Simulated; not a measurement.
A run. Input:

Input:
```yaml
crystal:
  lattice:
    - [2.1372479456, 1.2339406767, 7.0429305525]
    - [-2.1372479456, 1.2339406767, 7.0429305525]
    - [0.0, -2.4678813535, 7.0429305525]
  atoms:
    - { symbol: Mg, position: [0.0091433686, 0.0091433686, 0.0091433686] }
    - { symbol: Mg, position: [0.4897675916, 0.4897675916, 0.4897675916] }
    - { symbol: Te, position: [0.8771766298, 0.8771766298, 0.8771766298] }
    - { symbol: S, position: [0.37393941, 0.37393941, 0.37393941] }
kpoints:
  mp_grid: { grid: [8, 8, 8] }
hamiltonian:
  xc: r2scan
  pseudopotentials: { kind: paw }
scf:
  occupations: { method: gaussian, width: 0.01 }
relax:
  f_tol: 0.002
  max_steps: 60
  cell: { stress_tol: 0.008 }
output: { eigenvalues: true }
```

Output (shortened):

```
basis.fft_grid_basis auto: the FFT boxes are laid along the combinations [[1, 0, -1], [0, 1, -1], [0, 0, 1]] of the cell's own vectors, 4.274, 4.274 and 7.463 …
Pseudopotential: Mg, paw, valence charge 10
Pseudopotential: Te, paw, valence charge 16
Pseudopotential: S, paw, valence charge 6
Functional definition: r2SCAN
Crystal: 4 atoms, lattice volume = 111.443 Å³
Basis set: ecut = 500 eV, 2839 PW (Γ), FFT grids on a1−a3, a2−a3, a3, exchange–correlation on 128×128×240 points (64 copies of the dense FFT grid, shifted against one another)
Bands: 26, of which v1, the nominal top of the filled ones, is band 21 counted from 1 (20 counted from 0)
Symmetry: 6 space group operations
Space group: R3m (ITA 160), of the structure as read, at distance tolerance 4.8e-5 Å
k-points: 65 of 512 (time reversal used)
SCF iter   1: F=—  HF=-11758.537075 eV  |F-HF|=—  |Δ(HF+E_count)|=         —  Δρ=5.36e-3  dr2=1.72e-2  dr2_τ=7.13e-3  ethr=1.77e-3  ⟨swp⟩=7.4  Hψ=8309  notcnv=0
preconditioner: auto → Resta (q_TF=auto, 2.319 Å⁻¹)
SCF iter   2: F=—  HF=-11758.582978 eV  |F-HF|=—  |Δ(HF+E_count)|=   4.59e-2  Δρ=2.49e-3  dr2=6.31e-3  dr2_τ=1.20e-4  ethr=4.10e-5  ⟨swp⟩=3.0  Hψ=4095  notcnv=0  defer=65
SCF iter   3: F=—  HF=-11758.583041 eV  |F-HF|=—  |Δ(HF+E_count)|=   6.29e-5  Δρ=6.60e-4  dr2=6.62e-4  dr2_τ=1.62e-5  ethr=1.50e-5  ⟨swp⟩=3.9  Hψ=3339  notcnv=0  defer=65
SCF iter   4: F=—  HF=-11758.583044 eV  |F-HF|=—  |Δ(HF+E_count)|=   3.12e-6  Δρ=1.21e-4  dr2=2.51e-5  dr2_τ=7.29e-7  ethr=1.58e-6  ⟨swp⟩=2.0  Hψ=2186  notcnv=0  defer=65
SCF iter   5: F=—  HF=-11758.583052 eV  |F-HF|=—  |Δ(HF+E_count)|=   7.42e-6  Δρ=2.82e-5  dr2=1.39e-6  dr2_τ=1.57e-7  ethr=5.98e-8  ⟨swp⟩=2.0  Hψ=2160  notcnv=0  defer=65
SCF iter   6: F=-11758.583052 eV  HF=-11758.583052 eV  |F-HF|=5.04e-8  |Δ(HF+E_count)|=   9.65e-8  Δρ=8.20e-6  dr2=8.13e-8  dr2_τ=2.17e-9  ethr=2.38e-10  ⟨swp⟩=9.2  Hψ=8986  notcnv=0
SCF 1 converged in 6 iterations: F = -11758.583052 eV  dr2 = 8.13e-8
relax step   1: F+E_penalty+E_count = -11758.58305191 eV  Δ(F+E_penalty+E_count) = +0.000e0 eV  max|allowed force component| = 3.590e-3 eV/Å  Δτ_max = 0.0000 Å  P = -0.005 GPa  Ω = 111.443 Å³  (6 SCF iters, dr2 threshold 1.00e-7 eV, accepted)
Crystal: 4 atoms, lattice volume = 111.425 Å³
iter 1 solved again at ethr=3.25e-9 eV; its pass at ethr=3.10e-3 eV (dr2=1.36e-6 eV) is discarded
SCF iter   1: F=—  HF=-11758.583049 eV  |F-HF|=—  |Δ(HF+E_count)|=         —  Δρ=3.40e-5  dr2=1.25e-6  dr2_τ=1.16e-5  ethr=3.25e-9  ⟨swp⟩=3.0  Hψ=8574  notcnv=0
preconditioner: auto → Resta (q_TF=auto, 2.319 Å⁻¹)
SCF iter   2: F=—  HF=-11758.583054 eV  |F-HF|=—  |Δ(HF+E_count)|=   4.84e-6  Δρ=2.23e-5  dr2=5.97e-7  dr2_τ=9.77e-9  ethr=2.98e-9  ⟨swp⟩=3.0  Hψ=3302  notcnv=0
SCF iter   3: F=—  HF=-11758.583054 eV  |F-HF|=—  |Δ(HF+E_count)|=   3.12e-8  Δρ=7.76e-6  dr2=1.16e-7  dr2_τ=3.33e-9  ethr=1.42e-9  ⟨swp⟩=2.0  Hψ=2990  notcnv=0
SCF iter   4: F=—  HF=-11758.583054 eV  |F-HF|=—  |Δ(HF+E_count)|=   1.21e-8  Δρ=2.99e-6  dr2=1.32e-8  dr2_τ=1.89e-10  ethr=2.77e-10  ⟨swp⟩=2.0  Hψ=1956  notcnv=0
SCF iter   5: F=-11758.583054 eV  HF=-11758.583054 eV  |F-HF|=1.93e-10  |Δ(HF+E_count)|=  9.09e-10  Δρ=3.89e-7  dr2=2.82e-10  dr2_τ=1.01e-11  ethr=1.92e-12  ⟨swp⟩=4.0  Hψ=7339  notcnv=0
SCF 2 converged in 5 iterations: F = -11758.583054 eV  dr2 = 2.82e-10
relax step   2: F+E_penalty+E_count = -11758.58305366 eV  Δ(F+E_penalty+E_count) = -1.751e-6 eV  max|allowed force component| = 5.424e-3 eV/Å  Δτ_max = 0.0011 Å  P = -0.001 GPa  Ω = 111.425 Å³  energy of the carried Pulay correction = +2.268e-6 eV  (5 SCF …
Crystal: 4 atoms, lattice volume = 111.430 Å³
iter 1 solved again at ethr=9.28e-10 eV; its pass at ethr=3.10e-3 eV (dr2=3.90e-7 eV) is discarded
SCF iter   1: F=—  HF=-11758.583054 eV  |F-HF|=—  |Δ(HF+E_count)|=         —  Δρ=1.72e-5  dr2=3.53e-7  dr2_τ=3.19e-6  ethr=9.28e-10  ⟨swp⟩=3.0  Hψ=7947  notcnv=0
preconditioner: auto → Resta (q_TF=auto, 2.319 Å⁻¹)
SCF iter   2: F=—  HF=-11758.583055 eV  |F-HF|=—  |Δ(HF+E_count)|=   1.28e-6  Δρ=1.13e-5  dr2=1.55e-7  dr2_τ=2.17e-9  ethr=8.39e-10  ⟨swp⟩=2.0  Hψ=2520  notcnv=0
SCF iter   3: F=—  HF=-11758.583055 eV  |F-HF|=—  |Δ(HF+E_count)|=   3.31e-9  Δρ=3.77e-6  dr2=2.70e-8  dr2_τ=7.86e-10  ethr=3.69e-10  ⟨swp⟩=2.0  Hψ=2925  notcnv=0
SCF iter   4: F=—  HF=-11758.583055 eV  |F-HF|=—  |Δ(HF+E_count)|=   3.01e-9  Δρ=1.35e-6  dr2=2.52e-9  dr2_τ=3.60e-11  ethr=6.43e-11  ⟨swp⟩=2.0  Hψ=1960  notcnv=0
SCF iter   5: F=—  HF=-11758.583055 eV  |F-HF|=—  |Δ(HF+E_count)|=  5.09e-11  Δρ=2.00e-7  dr2=5.35e-11  dr2_τ=1.63e-12  ethr=6.01e-12  ⟨swp⟩=2.0  Hψ=2413  notcnv=0
SCF iter   6: F=—  HF=-11758.583055 eV  |F-HF|=—  |Δ(HF+E_count)|=  3.64e-11  Δρ=3.75e-8  dr2=3.40e-12  dr2_τ=7.75e-14  ethr=1.00e-12  ⟨swp⟩=1.0  Hψ=1690  notcnv=0
SCF iter   7: F=-11758.583055 eV  HF=-11758.583055 eV  |F-HF|=5.46e-12  |Δ(HF+E_count)|=    0.00e0  Δρ=2.30e-8  dr2=6.96e-13  dr2_τ=1.58e-14  ethr=1.00e-12  ⟨swp⟩=6.0  Hψ=7237  notcnv=0
SCF 3 converged in 7 iterations: F = -11758.583055 eV  dr2 = 6.96e-13
relax step   3: F+E_penalty+E_count = -11758.58305512 eV  Δ(F+E_penalty+E_count) = -3.209e-6 eV  max|allowed force component| = 3.384e-4 eV/Å  Δτ_max = 0.0005 Å  P = -0.001 GPa  Ω = 111.430 Å³  energy of the carried Pulay correction = +1.627e-6 eV  (7 SCF iters, accepted)
Crystal: 4 atoms, lattice volume = 111.430 Å³
iter 1 solved again at ethr=1.23e-7 eV; its pass at ethr=3.10e-3 eV (dr2=5.16e-5 eV) is discarded
SCF iter   1: F=—  HF=-11758.583056 eV  |F-HF|=—  |Δ(HF+E_count)|=         —  Δρ=8.35e-7  dr2=9.09e-10  dr2_τ=3.31e-11  ethr=1.23e-7  ⟨swp⟩=3.9  Hψ=13218  notcnv=0
preconditioner: auto → Resta (q_TF=auto, 2.319 Å⁻¹)
SCF iter   2: F=—  HF=-11758.583054 eV  |F-HF|=—  |Δ(HF+E_count)|=   2.87e-6  Δρ=4.61e-7  dr2=3.39e-10  dr2_τ=2.68e-11  ethr=2.17e-12  ⟨swp⟩=4.0  Hψ=5024  notcnv=0
SCF iter   3: F=—  HF=-11758.583054 eV  |F-HF|=—  |Δ(HF+E_count)|=  8.91e-11  Δρ=2.88e-7  dr2=1.21e-10  dr2_τ=4.63e-12  ethr=1.00e-12  ⟨swp⟩=2.0  Hψ=2295  notcnv=0
SCF iter   4: F=—  HF=-11758.583054 eV  |F-HF|=—  |Δ(HF+E_count)|=  2.91e-11  Δρ=1.58e-7  dr2=3.41e-11  dr2_τ=1.20e-12  ethr=1.00e-12  ⟨swp⟩=1.0  Hψ=1690  notcnv=0
SCF iter   5: F=—  HF=-11758.583054 eV  |F-HF|=—  |Δ(HF+E_count)|=  7.28e-12  Δρ=9.74e-8  dr2=1.27e-11  dr2_τ=4.37e-13  ethr=1.00e-12  ⟨swp⟩=1.0  Hψ=1690  notcnv=0
SCF iter   6: F=—  HF=-11758.583054 eV  |F-HF|=—  |Δ(HF+E_count)|=  3.64e-12  Δρ=6.73e-8  dr2=6.00e-12  dr2_τ=2.13e-13  ethr=1.00e-12  ⟨swp⟩=1.0  Hψ=1690  notcnv=0
SCF iter   7: F=—  HF=-11758.583054 eV  |F-HF|=—  |Δ(HF+E_count)|=  3.64e-12  Δρ=3.89e-8  dr2=2.03e-12  dr2_τ=6.70e-14  ethr=1.00e-12  ⟨swp⟩=1.0  Hψ=1690  notcnv=0
SCF iter   8: F=-11758.583054 eV  HF=-11758.583054 eV  |F-HF|=3.64e-12  |Δ(HF+E_count)|=  3.64e-12  Δρ=1.18e-8  dr2=1.76e-13  dr2_τ=7.30e-15  ethr=1.00e-12  ⟨swp⟩=5.0  Hψ=6276  notcnv=0
SCF 4 converged in 8 iterations: F = -11758.583054 eV  dr2 = 1.76e-13
relax step   4: F+E_penalty+E_count = -11758.58305355 eV  Δ(F+E_penalty+E_count) = +1.569e-6 eV  max|allowed force component| = 3.380e-4 eV/Å  Δτ_max = 0.0000 Å  P = -0.001 GPa  Ω = 111.430 Å³  stress off target by 2.02e-3 GPa  SCF on the basis re-selected at …
basis re-selected at this cell: Δ(F+E_penalty+E_count) = +1.569e-6 eV, ΔP = +0.000 GPa vs the last step
the relaxation is at rest under the 6 symmetry operations that the run kept from its start: a minimum is not shown …
SCF converged after 8 iterations
Stability not checked: this state was not tested for a lower state beside it, because too few of the mixer's solves of this state at the end of the SCF gave a …
Free energy (F): -11758.583054 eV
Harris-Foulkes:  -11758.583054 eV  (|F-HF|=3.64e-12)
Internal energy: -11758.583054 eV  (E = F + TS)
E sigma→0 (E₀):  -11758.583054 eV
Fermi energy:    5.614713 eV
--- Per-component energies (eV) ---
  E_band       = -1076.003210
  E_kinetic    = 438.805130
  E_local      = -5255.894890  (includes V_loc(G=0)·N_el)
  E_nonlocal   = -90.200997
  E_hartree    = 2293.251749
  E_xc         = -262.243838
  E_vxc        = -286.183333  (∫ρ·V_xc dr)
  E_paw        = -5889.676766  (= ΣΔE_a)
  E_vpaw       = -485.476756  (= ΣTr[D̂ρ^β])
  E_aug_tail   = -0.000039  (compensation charges beyond the density's cutoff)
  E_vtau       = 16.444168  (kinetic-family band-sum trace: ∫τ·v_τ [+ j·A + Jᵃ·Aᵃ] dr)
  E_ewald      = -2992.746074
  E_core_change = 0.122672  (= ΣΔE_core)
  E_smearing   =  0.000000  (= −TS)
  E_closure    =  0.000000  (closes the sum)
  Σ components = -11758.583054   (vs F -11758.583054, Δ=0.00e0)
  [band-id]    e_kinetic+e_local+e_nonlocal+2·e_hartree+e_vxc+e_vpaw+e_augmentation_tail+e_vtau = -1076.003220   (vs E_band -1076.003210, Δ=-1.00e-5)
--- Forces (eV/Å), atoms counted from 1 ---
  atom   1  Mg     0.00000000     0.00000000     0.00035106
  atom   2  Mg     0.00000000     0.00000000     0.00023915
  atom   3  Te     0.00000000     0.00000000    -0.00022278
  atom   4  S      0.00000000     0.00000000    -0.00031529
  max |Σ_I F_I| component: 5.22e-5 eV/Å
--- Stress (GPa, compression-positive) ---
       -0.002020       0.000000       0.000000
        0.000000      -0.002020       0.000000
        0.000000       0.000000       0.000892
  P = ⅓ Tr σ = -0.0010 GPa (-0.010 kbar)
--- Band table (eV; the first three rows and the last of 65) ---
  k-point 0: bands = ["-74.0885", "-73.3652", "-39.2029", "-39.1765", "-39.1765", "-38.4775", "-38.4775", "-38.4475", "-31.4604", "-31.4498", "-31.4498", "-31.4225", "-31.4225", "-8.2373", "-6.1244", "0.3792", "2.5341", "2.5341", "3.5349", "4.5681", "4.5681", …
  k-point 1: bands = ["-74.0884", "-73.3652", "-39.2029", "-39.1766", "-39.1765", "-38.4776", "-38.4776", "-38.4475", "-31.4603", "-31.4499", "-31.4498", "-31.4225", "-31.4223", "-8.1903", "-6.0492", "0.5016", "2.1491", "2.4668", "3.4608", "3.8561", "4.4129", …
  k-point 2: bands = ["-74.0884", "-73.3652", "-39.2029", "-39.1769", "-39.1766", "-38.4778", "-38.4776", "-38.4475", "-31.4599", "-31.4502", "-31.4498", "-31.4226", "-31.4216", "-8.0728", "-5.8527", "0.8293", "1.4361", "2.3148", "2.6136", "3.2534", "4.0842", …
  k-point 64: bands = ["-74.0884", "-73.3652", "-39.2029", "-39.1765", "-39.1765", "-38.4775", "-38.4775", "-38.4475", "-31.4604", "-31.4498", "-31.4498", "-31.4225", "-31.4225", "-8.2079", "-6.2068", "1.4885", "1.8269", "2.5430", "2.5430", "4.5309", …
--- Relaxed structure (3 steps of the walk, 2 accepted, 1 SCFs on fresh bases) ---
  F+E_penalty+E_count = -11758.58305355 eV   max|allowed force component| = 3.380e-4 eV/Å   (the final SCF, on the basis selected at the relaxed cell)
  cell:  # Å, volume = 111.4299 Å³
    - [2.1370916631537815, 1.2338504469880733, 7.04311658644856]
    - [-2.1370916631537815, 1.2338504469880733, 7.04311658644856]
    - [0.0, -2.4677008940261485, 7.043116586439801]
  atoms:
    - { symbol: Mg, position: [0.009140496635078205, 0.009140496635078205, 0.009140496635078207] }
    - { symbol: Mg, position: [0.489756800355784, 0.489756800355784, 0.4897568003557841] }
    - { symbol: Te, position: [0.8772002028787057, 0.8772002028787057, 0.8772002028787058] }
    - { symbol: S, position: [0.37392950013043175, 0.37392950013043175, 0.37392950013043186] }
```

Cost: very roughly 2.4 core-minutes on shared cores.

The workflow started from a Materials Project entry (that database holds measured and hypothetical structures alike); the Crystallography Open Database copy checked does not list it. Its standing as an ambient phase is unchecked. The cell was relaxed with r²SCAN under the symmetry of its start; whether a distortion lowers the energy is not shown. Spin–orbit coupling is left out wherever it is not named.

Potentials: the later of the program's two PAW sets.

The program is a plane-wave DFT code.
